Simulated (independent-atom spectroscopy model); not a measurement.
# Angle-resolved photoemission from 0.85 nm Cr on Si

Calculated: angle-resolved photoelectron peak ratio of a uniform film on a substrate, with effective attenuation lengths from TPP-2M inelastic mean free paths (nominal band gaps) corrected for elastic scattering by the single-scattering albedo, Dirac-Hartree-Slater cross sections, magic-angle geometry in the dipole approximation. Angles are from the surface normal. Film Cr (7 g/cm³) on Si (2.33 g/cm³), photon energy 1486.7 eV, peaks Cr 2p3/2 (film) and Si 2s (substrate).

Attenuation lengths: 1.28 nm for the film peak in the film, 1.79 nm for the substrate peak in the film and 2.75 nm in the substrate.

The ratio is R = R∞·[1 − exp(−d/(L_f cos θ))]/exp(−d/(L_s cos θ)), with L_f and L_s the first two lengths and R∞ = 6.019 the ratio of the bulk signals, which holds the third.

```csv
emission angle (°),film/substrate ratio
0,4.69
10,4.78
20,5.05
30,5.58
40,6.49
45,7.18
50,8.12
55,9.45
```
